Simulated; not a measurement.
Consider the following.

Zr$_{3}$Tl$_{2}$Cu$_{2}$S$_{8}$:
```yaml
crystal:
  lattice:
    - [7.15391, 1.86058, 0.00000]
    - [-7.15391, 1.86058, 0.00000]
    - [-5.80824, 0.00000, 12.71185]
  atoms:
    - { symbol: Zr, position: [0.00000, 0.00000, 0.00000] }
    - { symbol: Zr, position: [0.15569, 0.84431, 0.38127] }
    - { symbol: Zr, position: [0.84431, 0.15569, 0.61873] }
    - { symbol: Tl, position: [0.17469, 0.82531, 0.80305] }
    - { symbol: Tl, position: [0.82531, 0.17469, 0.19695] }
    - { symbol: Cu, position: [0.54256, 0.45744, 0.19498] }
    - { symbol: Cu, position: [0.45744, 0.54256, 0.80502] }
    - { symbol: S, position: [0.13953, 0.86047, 0.19096] }
    - { symbol: S, position: [0.86047, 0.13953, 0.80904] }
    - { symbol: S, position: [0.20576, 0.79424, 0.57988] }
    - { symbol: S, position: [0.79424, 0.20576, 0.42012] }
    - { symbol: S, position: [0.52324, 0.47676, 0.34918] }
    - { symbol: S, position: [0.47676, 0.52324, 0.65082] }
    - { symbol: S, position: [0.39713, 0.60287, 0.04183] }
    - { symbol: S, position: [0.60287, 0.39713, 0.95817] }
```

This is the r²SCAN+D4-relaxed structure.

Problem. All from plane-wave PAW r²SCAN+D4, unless another level is named. Predict the Bader charges.

Solution. Zr +2.16 to +2.17, Tl +0.70, Cu +0.45, S -1.15 to -1.05 e.

Space group C2/m. The first step of the workflow began from a Materials Project structure, measured or hypothetical; the Crystallography Open Database copy checked does not list it. Its standing as an ambient phase is unchecked. The cell was relaxed with r²SCAN+D4 under the symmetry of its start; its stability against distortions is not shown here. No spin polarisation was allowed. Spin–orbit coupling is left out wherever it is not named.

Potentials: the later of the program's two PAW sets.
